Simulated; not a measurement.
An unnamed-code run. Input:

Unnamed-code input:
```yaml
crystal:
  lattice:
    - [3.6808768811, -2.6764142288, 0.0]
    - [3.6808768811, 2.6764142288, 0.0]
    - [0.0, 0.0, 6.4048443818]
  atoms:
    - { symbol: Pd, position: [0.9600692338, 0.6509174927, 0.75] }
    - { symbol: Pd, position: [0.0399307662, 0.3490825073, 0.25] }
    - { symbol: Pd, position: [0.6509174927, 0.9600692338, 0.25] }
    - { symbol: Pd, position: [0.3490825073, 0.0399307662, 0.75] }
    - { symbol: Pd, position: [0.5, 0.5, 0.0] }
    - { symbol: Pd, position: [0.5, 0.5, 0.5] }
    - { symbol: S, position: [0.1914188408, 0.8085811592, 0.25] }
    - { symbol: S, position: [0.8085811592, 0.1914188408, 0.75] }
kpoints:
  mp_grid: { grid: [10, 10, 7] }
hamiltonian:
  xc: r2scan
  pseudopotentials: { kind: paw }
scf:
  occupations: { method: gaussian, width: 0.05 }
relax:
  f_tol: 0.01
  max_steps: 60
  cell: { stress_tol: 0.015 }
output: { eigenvalues: true }
```

Output (shortened):

```
Relaxation: its limit of steps is 60 (relax.max_steps)
Pseudopotentials: kind: paw
Pseudopotential: Pd, paw, valence charge 18
Pseudopotential: S, paw, valence charge 6
Functional definition: r2SCAN
Crystal: 8 atoms, lattice volume = 126.195 Å³
Basis set: ecut = 500 eV, 3235 PW (Γ), exchange–correlation on 144×144×192 points (64 copies of the dense FFT grid, shifted against one another)
Bands: 72, of which v1, the nominal top of the filled ones, is band 60 counted from 1 (59 counted from 0)
Symmetry: 8 space group operations
Space group: Cmcm (ITA 63), of the structure as read, at distance tolerance 5.0e-5 Å
k-points: 124 of 700
PAW frozen core: Pd, regenerated for the run's functional
PAW frozen core: S, regenerated for the run's functional
Initial wavefunctions: pseudopotential atomic-orbital guess
Eigensolver: davidson
Functional: x = r2scan, c = r2scan; τ floored in thin density (d = 2e-4 eV/Å³)
all-band conjugate gradients solve this SCF's bands
SCF 1 converged in 9 iterations: F = -43728.300721 eV  dr2 = 1.59e-8
relax step   1: F+E_penalty+E_count = -43728.30072114 eV  Δ(F+E_penalty+E_count) = +0.000e0 eV  max|allowed force component| = 4.959e-3 eV/Å  Δτ_max = 0.0000 Å  P = -0.006 GPa  Ω = 126.195 Å³  (9 SCF iters, dr2 threshold 1.00e-7 eV, accepted)
density extrapolation: transplant  |δρ|_rms = 5.512e-2 e/Å³  SAD shift = 2.606e-3 e/Å³
Crystal: 8 atoms, lattice volume = 126.173 Å³
Initial density: handed on by an earlier stage of this run
Initial wavefunctions: those handed on with the density
SCF 2 converged in 6 iterations: F = -43728.300764 eV  dr2 = 3.79e-9
relax step   2: F+E_penalty+E_count = -43728.30076439 eV  Δ(F+E_penalty+E_count) = -4.325e-5 eV  max|allowed force component| = 4.971e-3 eV/Å  Δτ_max = 0.0008 Å  P = +0.013 GPa  Ω = 126.173 Å³  energy of the carried Pulay correction = +2.857e-5 eV  (6 SCF …
density extrapolation: transplant  |δρ|_rms = 5.512e-2 e/Å³  SAD shift = 2.358e-3 e/Å³
Crystal: 8 atoms, lattice volume = 126.204 Å³
SCF 3 converged in 7 iterations: F = -43728.300736 eV  dr2 = 3.52e-10
relax step   3: F+E_penalty+E_count = -43728.30073636 eV  Δ(F+E_penalty+E_count) = +2.803e-5 eV  max|allowed force component| = 1.118e-3 eV/Å  Δτ_max = 0.0007 Å  P = -0.016 GPa  Ω = 126.204 Å³  energy of the carried Pulay correction = -1.016e-5 eV  (7 SCF …
density extrapolation: transplant  |δρ|_rms = 5.511e-2 e/Å³  SAD shift = 4.277e-4 e/Å³
Crystal: 8 atoms, lattice volume = 126.193 Å³
SCF 4 converged in 6 iterations: F = -43728.300754 eV  dr2 = 2.95e-10
relax step   4: F+E_penalty+E_count = -43728.30075423 eV  Δ(F+E_penalty+E_count) = -1.787e-5 eV  max|allowed force component| = 1.597e-3 eV/Å  Δτ_max = 0.0003 Å  P = +0.009 GPa  Ω = 126.193 Å³  energy of the carried Pulay correction = +6.367e-6 eV  (6 SCF …
Crystal: 8 atoms, lattice volume = 126.193 Å³
Initial wavefunctions: pseudopotential atomic-orbital guess (no wavefunctions were taken with the density)
SCF 5 converged in 5 iterations: F = -43728.300741 eV  dr2 = 6.01e-12
relax step   5: F+E_penalty+E_count = -43728.30074064 eV  Δ(F+E_penalty+E_count) = +1.359e-5 eV  max|allowed force component| = 1.597e-3 eV/Å  Δτ_max = 0.0000 Å  P = +0.009 GPa  Ω = 126.193 Å³  stress off target by 1.22e-2 GPa  SCF on the basis re-selected at …
SCF converged after 5 iterations
Stability not checked: this state was not tested for a lower state beside it, because too few of the mixer's solves of this state at the end of the SCF gave a …
Free energy (F): -43728.300741 eV
Harris-Foulkes:  -43728.300741 eV  (|F-HF|=0.00e0)
Internal energy: -43728.298391 eV  (E = F + TS)
E sigma→0 (E₀):  -43728.299566 eV
Entropy (-TS):   -0.002350 eV (-0.294 meV/atom)
Fermi energy:    16.081078 eV
--- Per-component energies (eV) ---
  E_band       = -1238.021703
  E_kinetic    = 3313.737258
  E_local      = -13069.732460  (includes V_loc(G=0)·N_el)
  E_nonlocal   = 1366.563136
  E_hartree    = 5363.450996
  E_xc         = -1145.394202
  E_vxc        = -1584.626500  (∫ρ·V_xc dr)
  E_paw        = -23855.671611  (= ΣΔE_a)
  E_vpaw       = -2102.482811  (= ΣTr[D̂ρ^β])
  E_aug_tail   = 0.000638  (compensation charges beyond the density's cutoff)
  E_vtau       = 111.616927  (kinetic-family band-sum trace: ∫τ·v_τ [+ j·A + Jᵃ·Aᵃ] dr)
  E_ewald      = -15698.320092
  E_core_change = -2.932053  (= ΣΔE_core)
  E_smearing   = -0.002350  (= −TS)
  E_closure    =  0.000000  (closes the sum)
  Σ components = -43728.300741   (vs F -43728.300741, Δ=0.00e0)
--- Forces (eV/Å), atoms counted from 1 ---
  atom   1  Pd     0.00084207     0.00019244     0.00000000
  atom   2  Pd    -0.00084207    -0.00019244     0.00000000
  atom   3  Pd     0.00084207    -0.00019244     0.00000000
  atom   4  Pd    -0.00084207     0.00019244     0.00000000
  atom   5  Pd     0.00000000     0.00000000     0.00000000
  atom   6  Pd     0.00000000     0.00000000     0.00000000
  atom   7  S      0.00000000     0.00159744     0.00000000
  atom   8  S      0.00000000    -0.00159744     0.00000000
  max |Σ_I F_I| component: 2.78e-17 eV/Å
--- Stress (GPa, compression-positive) ---
        0.008574       0.000000       0.000000
        0.000000       0.007205       0.000000
        0.000000       0.000000       0.012213
  P = ⅓ Tr σ = 0.0093 GPa (0.093 kbar)
  The stress holds the Pulay correction. Without it, at fixed plane waves, as pw.x and ABINIT print it: P = -0.1986 GPa
  The stress includes an estimate of the error left by incomplete SCF convergence (largest component 0.0000 GPa).
--- Band table (eV; the first three rows and the last of 124) ---
  k-point 0: bands = ["-70.7471", "-70.7441", "-70.3450", "-70.3448", "-70.3236", "-70.3233", "-36.0500", "-36.0156", "-35.5551", "-35.5549", "-35.5334", "-35.5322", "-35.5239", "-35.4961", "-35.4773", "-35.4721", "-35.2846", "-35.2423", "-35.2141", …
  k-point 1: bands = ["-70.7470", "-70.7443", "-70.3450", "-70.3448", "-70.3235", "-70.3233", "-36.0483", "-36.0173", "-35.5551", "-35.5549", "-35.5332", "-35.5321", "-35.5219", "-35.4952", "-35.4801", "-35.4735", "-35.2820", "-35.2440", "-35.2132", …
  k-point 2: bands = ["-70.7465", "-70.7447", "-70.3449", "-70.3448", "-70.3235", "-70.3233", "-36.0435", "-36.0220", "-35.5551", "-35.5550", "-35.5327", "-35.5318", "-35.5162", "-35.4924", "-35.4875", "-35.4773", "-35.2752", "-35.2491", "-35.2108", …
  k-point 123: bands = ["-70.7455", "-70.7450", "-70.3394", "-70.3392", "-70.3293", "-70.3293", "-36.0369", "-36.0295", "-35.5976", "-35.5972", "-35.5139", "-35.5098", "-35.5051", "-35.5002", "-35.4530", "-35.4463", "-35.3048", "-35.2932", "-35.1897", …
  band table: 72 of 72 bands, residual norms ≤ 1.0e-3 eV
--- Relaxed structure (4 steps of the walk, 4 accepted, 1 SCFs on fresh bases) ---
  F+E_penalty+E_count = -43728.30074064 eV   max|allowed force component| = 1.597e-3 eV/Å   (the final SCF, on the basis selected at the relaxed cell)
to start a new deck from the relaxed geometry:
  cell:  # Å, volume = 126.1928 Å³
    - [3.678797662363213, -2.6770220694370432, 0.0]
    - [3.678797662363213, 2.6770220694370432, 0.0]
    - [0.0, 0.0, 6.406880158624181]
  atoms:
    - { symbol: Pd, position: [0.9603272654647782, 0.65072923714403, 0.7500000000000001] }
    - { symbol: Pd, position: [0.03967273453522188, 0.34927076285597014, 0.25] }
    - { symbol: Pd, position: [0.65072923714403, 0.9603272654647782, 0.25] }
    - { symbol: Pd, position: [0.34927076285597014, 0.03967273453522188, 0.7500000000000001] }
    - { symbol: Pd, position: [0.5, 0.5, 0.0] }
    - { symbol: Pd, position: [0.5, 0.5, 0.5] }
    - { symbol: S, position: [0.1915323769125586, 0.8084676230874415, 0.25] }
    - { symbol: S, position: [0.8084676230874415, 0.1915323769125586, 0.7500000000000001] }
```

Cost: very roughly 8 core-minutes on shared cores.

The first step of the workflow began from a Materials Project structure, measured or hypothetical; the Crystallography Open Database copy checked does not list it. Whether it is the stable phase at ambient conditions was not checked. Symmetry was held in the r²SCAN relaxation; whether a distortion lowers the energy is not shown. The run is not spin-polarised. Scalar-relativistic: spin–orbit coupling is off unless named, which matters more the heavier the elements.

Potentials: the later of the program's two PAW sets.

The unnamed code is a plane-wave DFT program.
